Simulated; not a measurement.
Total density of states per atom from the unnamed program at the PBE level (PAW), in 0.25 eV bins, energy from the valence-band maximum:

```
E (eV)  states/eV/atom
------  --------------
-7.85             0.00
-7.60             0.00
-7.35             0.00
-7.10             0.00
-6.85             0.00
-6.60             0.00
-6.35             0.00
-6.10             0.01
-5.85             0.90
-5.60             1.02
-5.35             1.50
-5.10             2.36
-4.85             0.86
-4.60             1.82
-4.35             1.99
-4.10             0.96
-3.85             0.68
-3.60             0.64
-3.35             0.44
-3.10             0.39
-2.85             0.48
-2.60             0.47
-2.35             0.63
-2.10             0.78
-1.85             0.65
-1.60             0.70
-1.35             0.62
-1.10             0.83
-0.85             1.04
-0.60             1.31
-0.35             0.71
-0.10             0.19
0.15              0.00
0.40              0.00
0.65              0.00
0.90              0.00
1.15              0.00
1.40              0.00
1.65              0.00
1.90              0.00
2.15              0.00
2.40              0.00
2.65              0.01
2.90              0.01
3.15              0.02
3.40              0.03
3.65              0.03
3.90              0.04
4.15              0.06
4.40              0.07
4.65              0.10
4.90              0.13
5.15              0.29
5.40              0.35
5.65              0.28
5.90              0.22
6.15              0.26
6.40              0.26
6.65              0.37
6.90              0.44
```

Pick the material that matches.
A) CaO, zinc blende
B) AlAs, Pm-3n (Al on 6c, As on 6d)
C) AlZnNO, P3m1 (Al on 1b, Zn on 1c, O on 1b, N on 1c)
D) ScSiO, P4/nmm (Sc on 2c, Si on 2a, O on 2c)

C, AlZnNO, P3m1 (Al on 1b, Zn on 1c, O on 1b, N on 1c). Top 1 eV of the valence band: N 2p 54 %, O 2p 30 %, Zn 3d 9 %. Bottom 1 eV of the conduction band: Zn 4s 43 %, O 2s 14 %, N 2s 13 %, N 2p 8 %, Al 3s 8 %, O 2p 7 %. Projections are on Löwdin-orthogonalised atomic valence shells; empty p or d shells of many metals are not among them.

The start of the workflow was typed in or built on a structure type; neither database checked (COD, Materials Project) lists it. Whether it is the stable phase at ambient conditions was not checked. The PBE relaxation kept the symmetry of its start; its stability against distortions is not shown here.

Potentials: the earlier of the program's two PAW sets.
